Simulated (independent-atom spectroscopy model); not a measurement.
Microprobe k-ratios of SrLaEuNbO₆

Material: SrLaEuNbO₆, density 6.193 g/cm³ (from a DFT-relaxed cell). k-ratios are calculated against notional pure-element standards by Monte Carlo with 8000 tracks; absorption is included, secondary fluorescence is not, and H to Be give no line. Absorption of lines under 1 keV comes from tables that are poor there, so their k-ratios are uncertain by tens of per cent; lines near an edge of the matrix are ill-defined too.

Beam 25 keV at normal incidence, take-off angle 40°.

```csv
line,mass share (%),k-ratio,k / mass fraction,escaping fraction,mean depth (nm)
Sr Lα,15.4,0.0805,0.52,0.33,670
La Lα,24.5,0.214,0.87,0.81,600
Eu Lα,26.8,0.238,0.89,0.86,570
Nb Lα,16.4,0.0948,0.58,0.39,660
O Kα,16.9,0.0464,0.27,0.09,710
```

Run: 1.3 s of CPU time on 1 thread of Intel(R) Xeon(R) Processor @ 2.60GHz (shared host), peak memory 0.87 GiB. The time includes the standards where they had not yet been cached.
